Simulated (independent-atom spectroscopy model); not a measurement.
Simulated ion backscattering from a thin film (Rutherford cross sections with L'Ecuyer screening, mean atomic weights, no energy loss or resonances); ideal resolution, and atoms about as light as the ion give no peak. Conditions: 1.5 MeV ⁴He ions, scattering angle 120°.

Problem. Which composition gives this spectrum?

```
energy (keV)  relative intensity
        1262                16.4
        1409               100.0
```

In this model the signal per atom, relative to the largest, is 0.164 for the peak at 1262, 1.00 for the peak at 1409.

A. Ga₃Ir
B. Ga₉Ir₂
C. GaIr
D. Ga₂Ir

Solution. C. Assignments: 1262 Ga, 1409 Ir. Intensity over signal per atom gives Ga 16.4/0.164 ≈ 100, Ir 100.0/1.00 ≈ 100, in the ratio 1 : 1.
